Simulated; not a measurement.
CaO:
```yaml
crystal:
  lattice:
    - [3.86372, 0.00000, 0.00000]
    - [-1.93186, 3.34608, 0.00000]
    - [0.00000, 0.00000, 31.00000]
  atoms:
    - { symbol: Ca, position: [0.33333, 0.66667, 0.46170] }
    - { symbol: O, position: [0.66667, 0.33333, 0.46333] }
    - { symbol: O, position: [0.33333, 0.66667, 0.53667] }
    - { symbol: Ca, position: [0.66667, 0.33333, 0.53830] }
```
The layer is periodic in x and y and isolated along z.

Relaxed with r²SCAN+D4. DFT-r²SCAN+D4 with PAW potentials gives a gap of 3.32 eV.

Question: What gap does HSE06 give on the same cell (PAW)?

Answer: 3.98 eV, 0.67 eV more. The hybrid was solved on a coarser mesh and at special points; its gap is the smallest among all of these.

| k | v1 r²SCAN+D4 | c1 r²SCAN+D4 | v1 HSE06 | c1 HSE06 |
|---|---|---|---|---|
| Γ | -0.43 | 3.32 | -0.36 | 3.98 |
| M | -0.02 | 5.82 | … | … |
| K | 0.00 | 5.33 | … | … |

Question: Top valence (v1) and lowest conduction level (c1) in eV from each method's valence maximum (which need not be a listed point): supply the withheld HSE06 values.

Answer: 
- M, v1 HSE06: -0.01
- M, c1 HSE06: 6.72
- K, v1 HSE06: 0.00
- K, c1 HSE06: 6.47

Cost on shared cores: the r²SCAN+D4 run (SCF on a 12×12×1 mesh, then bands and DOS) about 90 core-seconds (a rough figure), the HSE06 run (SCF on 9×9×1, then a few points) very roughly 9 core-minutes; the tasks are unlike.

Space group P-3m1. The layer was typed in or built on a layer type; whether it exists free-standing was not checked. The r²SCAN+D4 relaxation kept the symmetry of its start; its stability against distortions is not shown here.

Potentials: the later of the program's two PAW sets.
